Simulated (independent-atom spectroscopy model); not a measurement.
**Angle-resolved photoemission from 1.4 nm Al₂O₃ on SiO₂**

Simulated: angle-resolved photoelectron peak ratio of a uniform film on a substrate, with effective attenuation lengths from TPP-2M inelastic mean free paths (nominal band gaps) corrected for elastic scattering by the single-scattering albedo, Dirac-Hartree-Slater cross sections, magic-angle geometry in the dipole approximation. Angles are from the surface normal. Film Al₂O₃ (3.63 g/cm³) on SiO₂ (2.2 g/cm³), photon energy 5414.7 eV, peaks Al 1s (film) and Si 1s (substrate).

Attenuation lengths: 7.15 nm for the film peak in the film, 6.70 nm for the substrate peak in the film and 8.08 nm in the substrate.

The ratio is R = R∞·[1 − exp(−d/(L_f cos θ))]/exp(−d/(L_s cos θ)), with L_f and L_s the first two lengths and R∞ = 1.307 the ratio of the bulk signals, which holds the third.

```tsv
emission angle (°)	film/substrate ratio
0	0.286
10	0.291
20	0.307
30	0.336
40	0.387
45	0.425
50	0.475
55	0.544
```
